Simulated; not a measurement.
Ge₂Sb₂Te₅:
Space group P3m1 (No. 156); a = b = 4.231 Å, c = 17.784 Å, α = β = 90.00°, γ = 120.00°

| atom | site | symmetry | x | y | z |
|---|---|---|---|---|---|
| Te | 1a | 3m. | 0.0000 | 0.0000 | 0.9955 |
| Sb | 1b | 3m. | 0.3333 | 0.6667 | 0.0938 |
| Te | 1c | 3m. | 0.6667 | 0.3333 | 0.2044 |
| Sb | 1a | 3m. | 0.0000 | 0.0000 | 0.3197 |
| Te | 1b | 3m. | 0.3333 | 0.6667 | 0.4157 |
| Te | 1c | 3m. | 0.6667 | 0.3333 | 0.5860 |
| Ge | 1a | 3m. | 0.0000 | 0.0000 | 0.6642 |
| Te | 1b | 3m. | 0.3333 | 0.6667 | 0.7912 |
| Ge | 1c | 3m. | 0.6667 | 0.3333 | 0.8707 |

Relaxed at zero pressure with DFT-r²SCAN+D4 with PAW potentials.

Task: The volume is lowered by 6 % and shape and atoms relax at that volume. What pressure results, and how do the axes share the change?

Result: 2.2 GPa; a -1.2 %, b -1.2 %, c -3.7 %; the energy rises by 14 meV/atom.

Task: The gap sampled on the k-mesh is 0.27 eV before. And after?

Result: 0.03 eV.

Task: Give the new structure.

Result: 
Space group P3m1 (No. 156); a = b = 4.181 Å, c = 17.119 Å, α = β = 90.00°, γ = 120.00°

```
atom  site  symmetry       x       y       z
----  ----  --------  ------  ------  ------
Te      1a       3m.  0.0000  0.0000  0.9885
Sb      1b       3m.  0.3333  0.6667  0.0916
Te      1c       3m.  0.6667  0.3333  0.2051
Sb      1a       3m.  0.0000  0.0000  0.3245
Te      1b       3m.  0.3333  0.6667  0.4243
Te      1c       3m.  0.6667  0.3333  0.5837
Ge      1a       3m.  0.0000  0.0000  0.6653
Te      1b       3m.  0.3333  0.6667  0.7876
Ge      1c       3m.  0.6667  0.3333  0.8706
```

The phase is kept; no other phase was compared at this pressure.

The start of the workflow was typed in or built on a structure type; neither database checked (COD, Materials Project) lists it. It is not the phase usual at ambient conditions (space group No. 164). The r²SCAN+D4 relaxation kept the symmetry of its start; its stability against distortions is not shown here. Spin–orbit coupling is left out wherever it is not named.

Potentials: the earlier of the program's two PAW sets. The files were generated under PBE; for other functionals the program regenerates the frozen cores, and for LDA and PBEsol the local potential too.
